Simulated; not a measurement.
ZnS (NiAs type, space group No. 194), r²SCAN in a plane-wave PAW code, all energies at zero smearing, with the estimated change up to a 700 eV cutoff added, with one set of potentials and settings (totals compare only within such a set). Cell of 4 atoms (2 Zn, 2 S): -8465.555 eV.

```json
[
 {"element": "Zn", "reference phase": "P6_3/mmc, 2 atoms in the cell", "E (eV/atom)": "-3325.6729"},
 {"element": "S", "reference phase": "P2/c, 32 atoms in the cell", "E (eV/atom)": "-905.8156"}
]
```

Formation energy per atom, worked out: (-8465.555 − 2×(-3325.6729) − 2×(-905.8156))/4 = -0.644 eV/atom (-62 kJ per mol of atoms), at 0 K, without zero-point energy or fitted corrections.

The start of the workflow was typed in or built on a structure type; neither database checked (COD, Materials Project) lists it. It is not the phase usual at ambient conditions (space group No. 186, 216). The cell was relaxed with r²SCAN under the symmetry of its start; whether a distortion lowers the energy is not shown. The references are the lowest solids computed at this level, not always the standard phases.

Potentials: the later of the program's two PAW sets.
